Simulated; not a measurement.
B2CO (chalcopyrite, I-42d) at seven volumes, plane-wave PAW r²SCAN, shape and atoms relaxed at each. One row is withheld.

```
V (Å³/atom)  P (GPa)  gap on the k-mesh (eV)
-----------  -------  ----------------------
5.837          33.25                    3.59
6.030          20.54                    3.56
6.222           9.53                    3.52
6.415          -0.01                    3.49
6.607              ?                       ?
6.800         -15.46                    3.42
6.992         -21.69                    3.39
```

**Question.** Fit the shown pressures and predict the withheld one.

**Answer.** Third-order Birch–Murnaghan: P = (3/2)B₀(x^(7/2) − x^(5/2))[1 + (3/4)(B′ − 4)(x − 1)] with x = (V₀/V)^(2/3). Least squares on the six rows gives V₀ = 6.415 Å³/atom, B₀ = 295.6 GPa, B′ = 3.73. At V = 6.607, x = 0.9805 and P = -8.25 GPa. The run itself gave -8.28 GPa.

**Question.** Do the same for the gap.

**Answer.** A parabola in y = ln(V/V₀) gives E_g = 3.49 + (-1.1)y + (0)y² eV; at y = 0.0295 that is 3.46 eV. The run gave 3.46 eV.

The start of the workflow was typed in or built on a structure type; neither database checked (COD, Materials Project) lists it. Whether it is the stable phase at ambient conditions was not checked. The r²SCAN relaxation kept the symmetry of its start; its stability against distortions is not shown here.

Potentials: the earlier of the program's two PAW sets. The files were generated under PBE; for other functionals the program regenerates the frozen cores, and for LDA and PBEsol the local potential too.
